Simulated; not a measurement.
# Sb2C: reading a single point

```
C Sb
1.0
     5.69241    0.00000    0.00000
     0.00000    6.41905    0.00000
     0.00000    0.00000    3.07182
C Sb
2 4
Direct
  0.00000 0.00000 0.00000
  0.50000 0.50000 0.50000
  0.18045 0.35889 0.00000
  0.81955 0.64111 0.00000
  0.68045 0.14111 0.50000
  0.31955 0.85889 0.50000
```

The numbers come from plane-wave PAW DFT: PBEsol, no spin polarisation, 420 eV, 5×4×8 Γ-centred k points, cold occupations (width 0.1325 eV). Nothing was relaxed.

What happens at the Fermi level?

It is a metal, with about 3.7 states/eV a cell as the mean within 0.25 eV of the Fermi level, mostly Sb p (48 %) and C p (37 %).

Describe some of the short contacts.

C–Sb at 2.52 Å: least valence density 0.36 e/Å³ and ELF 0.46 there. Sb–Sb at 2.74 Å: least valence density 0.43 e/Å³ and ELF 0.62 there. Both are smooth PAW fields, read partly inside the augmentation spheres.

Is the cell too large or too small?

The pressure is 2.8 GPa (compression positive), so with the atoms held at these fractions the cell would first expand; the forces are large, so a full relaxation may end otherwise. The principal stresses -2.8, 0.7, 10.5 GPa differ, so its shape would change too.

Is it stable against the elements?

1.40 eV an atom against the elements' usual phases (free molecules for gases, crystals otherwise, with no correction for O₂ or N₂), so at this geometry it isn't bound against them. Relaxing would lower it.

Origin: a known structure type with other elements, at an estimated volume, so it need not be a known compound. Caveats: many states at the Fermi level without spin polarisation, so a magnetic state may lie lower; atoms or cell far from equilibrium.

Cost: the run behind this (6 atoms in its input) took 57 s of wall time on one thread (processor not recorded). The program was a development build.
